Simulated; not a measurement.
Problem. BiPt (NiAs type, P6_3/mmc) is relaxed with PBEsol (plane waves, PAW). What lattice parameters of the conventional cell result?

Solution. a = 4.362 Å, c = 5.487 Å.

The first step of the workflow began from a Materials Project structure, measured or hypothetical; the Crystallography Open Database files this formula in space group No. 194, but the cells were not matched. Its standing as an ambient phase is unchecked. The cell was relaxed with PBEsol under the symmetry of its start; of distortions, only those at the zone centre were tested. The run is not spin-polarised. Axis ratios of metals converge slowly with the k-mesh, so a and c are less sure than the volume. Spin–orbit coupling is left out wherever it is not named.

Potentials: the later of the program's two PAW sets.
